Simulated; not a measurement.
Ta2O5 (space group C2)

```yaml
crystal:
  lattice:
    - [2.90417, -2.48909, 0.00000]
    - [2.90417, 2.48909, 0.00000]
    - [-2.54075, 0.00000, 5.09676]
  atoms:
    - { symbol: Ta, position: [0.23365, 0.15029, 0.29080] }
    - { symbol: Ta, position: [0.84971, 0.76635, 0.70920] }
    - { symbol: O, position: [0.63144, 0.23082, 0.65453] }
    - { symbol: O, position: [0.76918, 0.36856, 0.34547] }
    - { symbol: O, position: [0.24675, 0.10675, 0.95252] }
    - { symbol: O, position: [0.89325, 0.75325, 0.04748] }
    - { symbol: O, position: [0.26701, 0.73299, 0.50000] }
```

The numbers are results of LDA (plane waves to 420 eV, PAW, scalar-relativistic), not measurements. DFPT wavenumbers on a 8×8×6 k mesh, in cm⁻¹; i marks imaginary ones, q is in fractions of the reciprocal vectors of the cell shown, and the three acoustic modes at Γ are left out. The non-analytic (LO-TO) term is not included, so polar modes at Γ have their transverse values. Spin-orbit coupling is left out, though Ta is heavy. Ta2O5 is run without spin polarisation. Ta2O5 was relaxed with its symmetry unable to fall. This structure of Ta2O5 comes from the Materials Project and wasn't matched to a measured cell, so whether it has been observed is unchecked.

Q: Is the structure dynamically stable at Γ, V = (0.5, 0.0, 0.0), Y_2 = (0.5, 0.5, 0.0), A = (0.0, 0.0, 0.5)?

A: Unstable at this level: the lowest mode is 190i cm⁻¹ at Y_2 = (0.5, 0.5, 0.0).

Q: List the wavenumbers at Γ, V = (0.5, 0.0, 0.0), Y_2 = (0.5, 0.5, 0.0), A = (0.0, 0.0, 0.5), with degeneracies.

A: 
| q | wavenumbers (cm⁻¹) |
|---|---|
| Γ | 114, 135, 232, 250, 267, 279, 357, 406, 429, 484, 518, 545, 575, 580, 710, 722, 753, 764 |
| V = (0.5, 0.0, 0.0) | 60i, 77, 113, 133, 163, 180, 223, 265, 315, 339, 398, 440, 474, 548, 575, 599, 637, 650, 717, 752, 824 |
| Y_2 = (0.5, 0.5, 0.0) | 190i, 44i, 96, 129, 180, 214, 227, 241, 297, 357, 406, 414, 499, 547, 551, 584, 637, 661, 720, 775, 815 |
| A = (0.0, 0.0, 0.5) | 56, 60, 103, 123, 182, 193, 221, 275, 309, 333, 435, 471, 481, 513, 572, 578, 659, 727, 737, 739, 825 |
